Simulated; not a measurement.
## MoSi2-type AcAu2

The computed numbers are results of PBEsol, scalar-relativistic (no spin polarisation) in a plane-wave PAW code at 600 eV, 12×12×12 k-mesh, Gaussian smearing of 0.05 eV; PAW files: the program's generated set soft_2.

```cif
data_structure
_symmetry_space_group_name_H-M 'P 1'
_symmetry_Int_Tables_number 1
_cell_length_a 5.5335
_cell_length_b 5.5335
_cell_length_c 5.5335
_cell_angle_alpha 138.167
_cell_angle_beta 138.167
_cell_angle_gamma 60.647
_cell_volume 74.56
loop_
_atom_site_label
_atom_site_type_symbol
_atom_site_fract_x
_atom_site_fract_y
_atom_site_fract_z
_atom_site_occupancy
Ac1 Ac 0.00000 0.00000 0.00000 1
Au1 Au 0.33176 0.33176 0.00000 1
Au2 Au 0.66824 0.66824 0.00000 1
```

The cell came from substitution into a structure type; no database entry of this phase was matched, which doesn't show that none exists.

Question: Which orbitals carry the states at the Fermi level, and how many states are there?

Answer: Within 0.1 eV of it: Ac 6d 56 %, Ac 5f 13 %, Au 6s 11 % (shares among the projected shells; no valence p shell of Ac is among them; no valence p shell of Au is among them). The density of states at the Fermi level is about 1.5 states/eV per cell, averaged over 0.3 eV.

Density of states (tetrahedra, averaged over 0.5 eV; states/eV per cell of 3 atoms; energy in eV from the Fermi level; projections on Löwdin-orthogonalised atomic orbitals, summed over sites):

```csv
E,total,Au 5d,Ac 6d,Ac 5f,Au 6s,Ac 7s
-5.60,4.0,2.3,0.7,0.0,0.7,0.1
-5.10,10.4,8.8,0.7,0.2,0.5,0.1
-4.60,7.0,6.4,0.3,0.1,0.1,0.1
-4.10,11.3,10.4,0.4,0.1,0.1,0.2
-3.60,7.8,7.4,0.1,0.1,0.1,0.1
-3.10,2.0,1.1,0.3,0.0,0.4,0.1
-2.60,1.4,0.5,0.3,0.0,0.4,0.0
-2.10,1.9,0.5,0.5,0.1,0.7,0.0
-1.60,1.0,0.2,0.4,0.1,0.3,0.0
-1.10,0.4,0.0,0.2,0.0,0.1,0.0
-0.60,0.9,0.1,0.5,0.1,0.1,0.1
-0.10,1.4,0.1,0.7,0.2,0.1,0.1
0.40,1.5,0.1,0.7,0.2,0.2,0.1
0.90,1.6,0.1,1.0,0.2,0.1,0.1
1.40,1.8,0.1,1.1,0.2,0.1,0.1
1.90,2.1,0.1,1.2,0.3,0.1,0.1
2.40,3.1,0.2,1.7,0.5,0.1,0.2
2.90,3.1,0.2,1.4,0.7,0.2,0.1
3.40,1.8,0.1,0.7,0.5,0.1,0.1
3.90,3.0,0.1,0.8,1.4,0.1,0.1
```

The calculation's cell holds 59 valence electrons, an odd number. Without magnetic order each band takes two, so one stays part-filled and the crystal must be a metal.

These numbers lack spin–orbit coupling.

Cost: the PBEsol single point behind this (3 atoms in its input) took 38 s (wall time) on 4 threads (processor not recorded). The program was a development build.
